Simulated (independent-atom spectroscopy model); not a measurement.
## Angle-resolved photoemission from 18 nm GaAs on SrTiO₃

Model calculation of the angle-resolved photoelectron peak ratio of a uniform film on a substrate, with effective attenuation lengths from TPP-2M inelastic mean free paths (nominal band gaps) corrected for elastic scattering by the single-scattering albedo, Dirac-Hartree-Slater cross sections, magic-angle geometry in the dipole approximation. Angles are from the surface normal. Film GaAs (4.95 g/cm³) on SrTiO₃ (5.12 g/cm³), photon energy 9251.7 eV, peaks As 2s (film) and Ti 1s (substrate).

Attenuation lengths: 11.3 nm for the film peak in the film, 6.71 nm for the substrate peak in the film and 5.83 nm in the substrate.

The ratio is R = R∞·[1 − exp(−d/(L_f cos θ))]/exp(−d/(L_s cos θ)), with L_f and L_s the first two lengths and R∞ = 0.6413 the ratio of the bulk signals, which holds the third.

```
emission angle (°)  film/substrate ratio
                 0                  7.47
                10                  7.84
                20                  9.10
                30                  12.0
                40                  18.6
                45                  25.5
                50                  38.2
                55                  64.7
```
